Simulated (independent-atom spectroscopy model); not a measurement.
X-ray reflectivity of Zr / Al₂O₃

Calculated: specular X-ray reflectivity by Parratt recursion with Névot-Croce roughness and Henke factors; no beam divergence or background; θ is the grazing angle of incidence, not 2θ. Photon energy 10000 eV; layers from the top.

```tsv
layer	density (g/cm³)	thickness (nm)	roughness of its top (nm)
Zr	5.97	16.6	0.4
Al₂O₃	3.95	substrate	0.82
```

| θ (°) | log₁₀ R |
| --- | --- |
| 0.1 | -0.01 |
| 0.15 | -0.02 |
| 0.2 | -0.04 |
| 0.25 | -0.16 |
| 0.3 | -0.73 |
| 0.35 | -1.62 |
| 0.4 | -1.56 |
| 0.45 | -1.89 |
| 0.5 | -2.42 |
| 0.55 | -2.41 |
| 0.6 | -2.44 |
| 0.65 | -2.76 |
| 0.7 | -3.09 |
| 0.75 | -3.04 |
| 0.8 | -3.08 |
| 0.85 | -3.33 |
| 0.9 | -3.58 |
| 0.95 | -3.57 |
| 1 | -3.59 |
| 1.05 | -3.78 |
| 1.1 | -3.99 |
| 1.15 | -4.02 |
| 1.2 | -4.04 |
| 1.25 | -4.18 |
| 1.3 | -4.36 |
| 1.35 | -4.42 |
| 1.4 | -4.46 |
| 1.45 | -4.56 |
| 1.5 | -4.71 |
| 1.55 | -4.79 |
| 1.6 | -4.84 |
| 1.65 | -4.93 |
| 1.7 | -5.05 |
| 1.75 | -5.15 |
| 1.8 | -5.21 |
| 1.85 | -5.29 |
| 1.9 | -5.39 |
| 1.95 | -5.49 |
| 2 | -5.57 |
| 2.05 | -5.65 |
| 2.1 | -5.74 |
| 2.15 | -5.83 |
| 2.2 | -5.92 |
| 2.25 | -6.00 |
| 2.3 | -6.09 |
| 2.35 | -6.18 |
| 2.4 | -6.27 |
| 2.45 | -6.35 |
| 2.5 | -6.44 |
| 2.55 | -6.53 |
| 2.6 | -6.62 |
| 2.65 | -6.71 |
| 2.7 | -6.80 |
| 2.75 | -6.90 |
| 2.8 | -6.99 |
| 2.85 | -7.08 |
| 2.9 | -7.17 |
| 2.95 | -7.27 |
| 3 | -7.36 |
| 3.05 | -7.45 |

The reflectivity stays below one half from 0.3° on. Away from its ends the grid shows 2 minima deeper than 0.02 in log₁₀ R, and log₁₀ R is -7.5 at 3.05°.
